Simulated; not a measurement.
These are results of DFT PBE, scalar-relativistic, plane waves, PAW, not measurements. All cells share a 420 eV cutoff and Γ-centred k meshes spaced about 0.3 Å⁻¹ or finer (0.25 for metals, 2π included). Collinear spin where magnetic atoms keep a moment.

A search for Al4Ni relaxed 20 candidates briefly (structure types from databases with the species swapped and random cells on Wyckoff sites, of up to 10 atoms) and refined the best few, then tested the leader with random kicks, phonons and opposed magnetic orders.

The zero of energy is the elements' standard structures at the same level; no fitted shifts are applied.

Question: Which structure came out lowest?

Answer: Space group P4/nmm (No. 129), tetragonal, a = 4.071 Å, c = 9.512 Å. Around Al on a site of symmetry -4m2 lie 4 Ni at 2.49 Å and 6 Al at 2.76–2.88 Å; Al on a site of symmetry 4mm is surrounded by 12 Al at 2.84–2.88 Å and 1 Ni at 3.34 Å; Al on a site of symmetry 2mm is surrounded by 2 Ni at 2.43 Å and 9 Al at 2.76–2.88 Å; around Ni lie 8 Al at 2.43–2.49 Å and 1 Al at 3.34 Å. It came from a cell built on the sites of a database cell of Be4B (P4/nmm). The next of the refined candidates lies 52 meV/atom higher. Its energy over the elements is −0.24 eV/atom, and it has no gap on the mesh, with no moments. Its phonons show no imaginary mode on the q points computed.

Space group P4/nmm:1 (No. 129). a = 4.071 Å, b = 4.071 Å, c = 9.512 Å, α = 90.00°, β = 90.00°, γ = 90.00°
| atom | site | symmetry | x | y | z |
| --- | --- | --- | --- | --- | --- |
| Al | 2a | -4m2 | 0.0000 | 0.0000 | 0.0000 |
| Al | 2c | 4mm | 0.0000 | 0.5000 | 0.5015 |
| Al | 4f | 2mm. | 0.0000 | 0.0000 | 0.2905 |
| Ni | 2c | 4mm | 0.0000 | 0.5000 | 0.1504 |

It is the lowest that this search found, not a proven ground state; larger cells weren't tried, and a mixture of other phases may lie lower. The runs of the search kept here took about 92 CPU minutes on Intel(R) Xeon(R) Platinum 8375C CPU @ 2.90GHz (Ice Lake), a shared host. Some types were kept out of the candidates beforehand, so the set may lack a known form.
